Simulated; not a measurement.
Two-dimensional Hf₂NTe₂, first-principles data

Hf₂NTe₂:
```
CELL_PARAMETERS angstrom
      3.48634     0.00000     0.00000
     -1.74317     3.01926     0.00000
      0.00000     0.00000    39.00000
ATOMIC_POSITIONS crystal
  Te 0.33333 0.66667 0.41764
  Hf 0.66667 0.33333 0.47050
  N  0.00000 0.00000 0.50000
  Hf 0.33333 0.66667 0.52950
  Te 0.66667 0.33333 0.58236
```
Free-standing layer in the xy plane with vacuum along z and no interaction between images.

Method: r²SCAN+D4 in a plane-wave PAW code. Lattice and atoms are relaxed at this level; other levels are named.

### Structure

| Quantity | Result |
|---|---|
| In-plane lattice | a = 3.486 Å |
| Distance between the outermost nuclei | 6.42 Å |

### Electronic structure

| Quantity | Value |
|---|---|
| Electronic character | metallic |
| Work function | 4.69 eV |
| Gap with spin–orbit coupling | none |

### Charges

| Item | Result |
|---|---|
| Bader charges | Te -0.73, Hf +1.73, N -2.00 e |

Space group P-3m1 (M2XT2 MXene (fcc sites)-type). The layer was typed in or built on a layer type; whether it exists free-standing was not checked. The cell was relaxed with r²SCAN+D4 under the symmetry of its start; its stability against distortions is not shown here. The workflow began spin-polarised and lost its moments. Spin–orbit coupling is left out wherever it is not named.

Potentials: the later of the program's two PAW sets.
